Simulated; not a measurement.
Theory: DFT PBEsol, scalar-relativistic, plane waves, PAW.

Plane waves to 420 eV, a k mesh through Γ of 9×9×9 on the computed 4-atom cell and Gaussian smearing (0.02 eV); no spin polarisation.

Structure with the computed forces (eV/Å) in the last three columns:

```xyz
4
Lattice="1.8199 1.0507 6.8338 -1.8199 1.0507 6.8338 0.0000 -2.1015 6.8338" Properties=species:S:1:pos:R:3:forces:R:3 pbc="T T T" pressure_GPa=-11.11
Y     0.0000    0.0000   10.2508    0.0000    0.0000    0.0000
Tl    0.0000    0.0000    0.0000    0.0000    0.0000    0.0000
O     0.0000    0.0000   15.9919    0.0000    0.0000    0.0690
O     0.0000    0.0000    4.5096    0.0000    0.0000   -0.0690
```

Stress tensor (GPa, compression positive):

```
-11.81   0.00   0.00
  0.00 -11.81   0.00
  0.00   0.00  -9.72
```

Spin–orbit coupling is left out, which can shift energies with elements as heavy as these.

Run time: the PBEsol single point behind this (4 atoms in its input) took 6.5 s of wall time on one thread (processor not recorded). The program was a development build.
